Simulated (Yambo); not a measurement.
Yambo input for a free-standing MoSe2 monolayer (symmetry P-6m2, slab cell 16.3 Å high) (a = b = 3.283 Å, c = 16.300 Å, α = β = 90.00°, γ = 120.00°), on norm-conserving PBE (stringent potentials; Quantum ESPRESSO, 104 Ry, without SOC) wavefunctions on a 24×24×1 mesh:

```
rim_cut
optics
chi
dipoles
kernel
RandQpts= 1000000
RandGvec= 2 Ry
CUTGeo= "slab z"
FFTGvecs= 30 Ry
Chimod= "HARTREE"
NGsBlkXd= 2 Ry
% QpntsRXd
 1 | 1 |
%
% BndsRnXd
 20 | 59 |
%
GrFnTpXd= "R"
% EnRngeXd
 0.0 | 20.0 | eV
%
% DmRngeXd
 0.2 | 0.2 | eV
%
CGrdSpXd= 50
ETStpsXd= 161
% LongDrXd
 1.0 | 0.0 | 0.0 |
%
```

First lines of the file o-*.alpha_q1_inv_rpa_dyson:

```
Polarizability  ( -<<X>> ) @ Q(1):   1.00000000     0.00000000     0.00000000    [q->0 direction]
#
# Polarizability units: length
#
# [ X ] Hartree size     :   67
# [GEN] GF Energies     : Perdew, Burke & Ernzerhof(X)+Perdew, Burke & Ernzerhof(C)
# [GEN] Green`s Function     : Retarded
#
# [GEN] Gauge     : Length
# [GEN] [r,Vnl] included     : yes
#
#    E[1] [eV]     Im(alpha)     Re(alpha)     Im(alpha_o)     Re(alpha_o)
#
     0.000000     0.34890E-11     14.94992     -0.22701E-17     15.78729
     0.125000     0.083137     14.97510     0.091341     15.81491
     0.250000     0.169005     15.05141     0.185837     15.89866
     0.375000     0.260629     15.18123     0.286995     16.04126
     0.500000     0.361694     15.36875     0.399119     16.24757
     0.625000     0.477092     15.62042     0.527969     16.52505
     0.750000     0.613828     15.94566     0.681875     16.88462
     0.875000     0.782717     16.35788     0.873826     17.34198
     1.000000     1.001820     16.87609     1.125733     17.91941
     1.125000     1.304095     17.52656     1.477968     18.64774
     1.250000     1.755708     18.34068     2.012293     19.56342
     1.375000     2.497182     19.32506     2.903249     20.66964
     1.500000     3.756792     20.30313     4.430543     21.73413
     1.625000     5.414498     20.74886     6.412120     22.09746
     1.750000     6.731168     20.84356     7.943323     22.03500
     1.875000     8.002628     21.14083     9.418482     22.18360
     2.000000     9.476980     21.79025     11.16821     22.70588
     2.125000     12.01658     22.60637     14.19834     23.18135
     2.250000     15.99803     22.31186     18.60316     21.92208
     2.375000     19.94089     19.14539     21.88449     17.38523
     2.500000     21.08254     14.47425     21.54978     12.41163
     2.625000     19.52500     11.02599     19.01167     9.710267
     2.750000     17.51995     10.20590     16.92743     9.709270
     2.875000     17.14708     10.92847     16.85694     10.76205
     3.000000     18.80395     11.19286     18.71358     10.93239
     3.125000     21.03960     9.372747     20.73243     8.885044
     3.250000     21.98507     6.188676     21.22178     5.848673
     3.375000     21.03153     2.765518     20.00296     2.927987
     3.500000     18.80163     1.123322     17.91569     1.800135
     3.625000     17.49554     0.597513     16.85309     1.553701
     3.750000     16.50350     0.148476     16.13807     1.371029
```
(The file goes on to the top of the energy range; α is in bohr.) Convergence of the RPA response with its 24×24×1 mesh was not tested.

Geometry relaxed with PBE+D3(BJ).
